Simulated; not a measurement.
The relaxed structure here is a generated cell of Pt: the first start was made by placing the elements on the sites of a structure type, and the end was not matched to a known phase here, so it may be hypothetical. Known forms of Pt include space group No. 225.

A relaxed structure of Pt. Space group P6/mmm (No. 191), AFLOW prototype A_hP1_191_a (A_f, as in Sn). These are r2SCAN (plane waves to 500 eV, PAW, scalar-relativistic) values and carry that method's errors.

```xyz
1
Lattice="2.6696 0.0000 0.0000 -1.3348 2.3120 0.0000 0.0000 0.0000 2.6700" Properties=species:S:1:pos:R:3 pbc="T T T"
Pt     0.0000     0.0000     0.0000
```

* **Volume per atom**: 16.48 Å³
* **Band gap**: no gap (metallic)
* **Density of states at the Fermi level**: about 1.2 states/eV/atom (0.05 eV Fermi–Dirac broadening, 20×20×17 k-mesh)
* **Shortest distances**: Pt–Pt 2.67 Å
* **k-mesh**: 20×20×17

The run was made without spin polarisation, so magnetic order was not tested.

The run could not lose the symmetry of its start: the end is stationary, and may be a saddle point rather than a minimum.

It was reached from a disturbed copy of a Pm-3m (No. 221) cell (simple cubic type), against which it lies -0.33 eV/atom.
